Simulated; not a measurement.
PbF₂:
```
CELL_PARAMETERS angstrom
      6.39418     0.00000     0.00000
      0.00000     3.87537     0.00000
      0.00000     0.00000     7.64987
ATOMIC_POSITIONS crystal
  Pb 0.25484 0.25000 0.89407
  Pb 0.74516 0.75000 0.10593
  Pb 0.24516 0.75000 0.39407
  Pb 0.75484 0.25000 0.60593
  F  0.47067 0.25000 0.15441
  F  0.52933 0.75000 0.84559
  F  0.02933 0.75000 0.65441
  F  0.97067 0.25000 0.34559
  F  0.64042 0.75000 0.43685
  F  0.35958 0.25000 0.56315
  F  0.85958 0.25000 0.93685
  F  0.14042 0.75000 0.06315
```

Relaxed with r²SCAN+D4.

Task: Give charges and volumes of the independent atoms from Bader basins, r²SCAN+D4 in a plane-wave PAW code.

Result: 

| atom | Bader charge (e) | Bader volume (Å³) |
|---|---|---|
| Pb1 | +1.61 | 19.9 |
| F5 | -0.81 | 14.4 |
| F9 | -0.80 | 13.1 |

Space group Pnma. The first step of the workflow began from a Materials Project structure, measured or hypothetical; the Crystallography Open Database files this formula in space group No. 62, but the cells were not matched. Whether it is the stable phase at ambient conditions was not checked. The cell was relaxed with r²SCAN+D4 under the symmetry of its start; its stability against distortions is not shown here. Spin–orbit coupling is left out wherever it is not named.

Potentials: the later of the program's two PAW sets.
